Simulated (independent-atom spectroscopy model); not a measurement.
Monte Carlo simulation with 6000 electron tracks, free-atom Dirac elastic cross sections and the Joy-Luo stopping power; no straggling, secondaries or channelling. Densities come from database cells, mostly DFT-relaxed, and some compounds are hypothetical. Beam energy 30 keV, normal incidence.

Task: Which material comes closest to a target of 0.33 for backscatter coefficient?
A. Pr₃Rh₂ (8.039 g/cm³)
B. SrMn₇O₁₂ (5.446 g/cm³)
C. V₄P₂O₁₃ (3.921 g/cm³)
D. Li₂Zr₆MnCl₁₅ (3.234 g/cm³)
E. La₃TiBeS₇ (4.32 g/cm³)

Result: E. The values are V₄P₂O₁₃ 0.16; SrMn₇O₁₂ 0.23; Li₂Zr₆MnCl₁₅ 0.28; La₃TiBeS₇ 0.34; Pr₃Rh₂ 0.43.

Time and hardware: 5 timed runs behind this (inputs of 15 to 24 atoms) needed 0.95 to 2.8 s of wall time each (median 1.4 s), on one thread of Intel Xeon at 2.6 GHz (Ice Lake). The hosts were shared with other jobs, which can slow a run.
